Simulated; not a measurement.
Monolayer MoGeN4Si (Janus MA2Z4-type, P3m1 in the vacuum cell, 7 atoms) under equal strain ε along x and y, atoms relaxed, r²SCAN+D4 in a plane-wave PAW code. Strained cells keep size and symmetry, so buckling is not allowed; words on stability below refer to the unstrained layer.

```csv
ε (%),tension xx (N/m),gap on the k-mesh (eV)
-4,-32.23,2.48
-2,-14.90,1.93
0,0.00,1.47
2,12.66,1.10
4,?,?
```

Q: Fit the shown tensions and predict the withheld one.

A: A parabola gives σ = 0.03 + 689.5ε + (-2919)ε² N/m, whose slope estimates C11 + C12. At ε = 0.04 that is 22.94 N/m. The run itself gave 23.26 N/m.

Q: Do the same for the gap, with a straight line.

A: E_g = 1.51 + (-23.00)ε eV gives 0.59 eV. The run gave 0.81 eV, so a line does not hold over the range.

The layer was typed in or built on a layer type; whether it exists free-standing was not checked. The cell was relaxed with r²SCAN+D4 under the symmetry of its start; its stability against distortions is not shown here. No spin polarisation was allowed. Scalar-relativistic: spin–orbit coupling is off unless named, which matters more the heavier the elements.

Potentials: the later of the program's two PAW sets.
